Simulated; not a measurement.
The current through a thin insulator falls as exp(−2kd), with k the slowest decay constant of states in the gap.

The reference row is sapphire. The Fermi level is put at mid-gap. Of the planes computed for each crystal, the one with the slowest decay is listed. Wanted: the thickness for 6 decades of attenuation, and how many decades a 2.0 nm film gains over the reference.

Levels of theory: plane, in the cell as filed, gap, decay constant k, slowest state: r²SCAN, complex band structure, on cells taken as filed or relaxed beforehand.

Not checked to be the ambient phase: CaBr2 (Pnnm, oP6); Cs2LiIrC6N6 (Fm-3m, cF64); RbSrCO3F (P-6m2, hP7). Cells under pressure at the level used (negative: too large): Li2O −4 GPa, sapphire −7 GPa, Cs2LiIrC6N6 (Fm-3m, cF64) −3 GPa, RbSrCO3F (P-6m2, hP7) −3 GPa. Spin–orbit coupling is left out unless named; in separate runs it moves the gap by Cs2LiIrC6N6 (Fm-3m, cF64) −0.21 eV (r²SCAN); no shift is given for CaBr2 (Pnnm, oP6), RbSrCO3F (P-6m2, hP7).

Working rules: decades per nm = 2k × 10 Å/ln 10 = 8.686 k; thickness = 6/(decades per nm); extra decades of a 2.0 nm film = 2.0 × (row − reference).

```csv
crystal,"plane, in the cell as filed",gap on the mesh (eV),k at mid-gap (1/Å),planes computed,slowest state,decades per nm,thickness (nm),decades beyond the reference
Li2O (anti-fluorite),(111),5.65,0.474,1,at Γ,4.117,1.46,1.4
"sapphire (α-Al2O3), reference",(001),6.77,0.391,2,at Γ,3.396,1.77,0.0
"CaBr2 (Pnnm, oP6)",(010),5.10,0.351,1,at Γ,[?],[?],[?]
"Cs2LiIrC6N6 (Fm-3m, cF64)",(111),5.84,0.533,1,at Γ,[?],[?],[?]
"RbSrCO3F (P-6m2, hP7)",(110),4.68,0.465,1,at Γ,[?],[?],[?]
```

### Question
What belongs in the gaps?

### Answer

- RbSrCO3F (P-6m2, hP7): decades per nm: 8.686 × 0.465 = 4.039; thickness: 6/4.039 = 1.49 nm; decades beyond the reference: 2.0 × (4.039 − 3.396) = 1.3.
- Cs2LiIrC6N6 (Fm-3m, cF64): decades per nm: 8.686 × 0.533 = 4.630; thickness: 6/4.630 = 1.30 nm; decades beyond the reference: 2.0 × (4.630 − 3.396) = 2.5.
- CaBr2 (Pnnm, oP6): decades per nm: 8.686 × 0.351 = 3.049; thickness: 6/3.049 = 1.97 nm; decades beyond the reference: 2.0 × (3.049 − 3.396) = −0.7.

By decades per nm (highest first): Cs2LiIrC6N6 (Fm-3m, cF64) (4.630 ± 0.28), Li2O (4.117 ± 0.25) ≈ RbSrCO3F (P-6m2, hP7) (4.039 ± 0.24), sapphire (3.396 ± 0.20), CaBr2 (Pnnm, oP6) (3.049 ± 0.18). The ± follows from allowances picked for this note (decay constant k 6 %), carried to first order and added in quadrature; ≈ joins neighbours closer than their two ± added in quadrature. On this figure 3 of 4 candidates do clearly better than the reference.

The gaps are the functional's own, as a rule smaller than measured ones, and k shrinks with them; planes not computed could decay more slowly; interface matching and symmetry filtering by the electrodes are not included. Where several phases of a formula are at hand, those over 0.1 eV/atom above the lowest were not drawn (by r²SCAN where it compared them, else by the largest value; a layered or molecular lowest phase counts only with a dispersion term); other phases could lie lower still. Crystals of Pb, Bi, Tl or Hg, those whose gap spin–orbit coupling moves by over 0.3 eV, and those of Te, I or Sb with no such test at hand were not drawn. The rows are a sample and no shortlist: familiar crystals first, some related and some not, whatever their agreement with measurement; tables with many equal figures were not kept. Limits of the draw: gap over 1 eV, no layered crystals, primitive or conventional cells alone; no unfamiliar magnets, and cubic perovskites only if shown or known to be stable. As a rule kept out of such tables: 4f compounds, open-shell compounds run without a Hubbard term, cells found unstable in the tests at hand, cells close to a higher symmetry, and runs set to a pressure or over 12 % in volume from the crystal's fullest run.
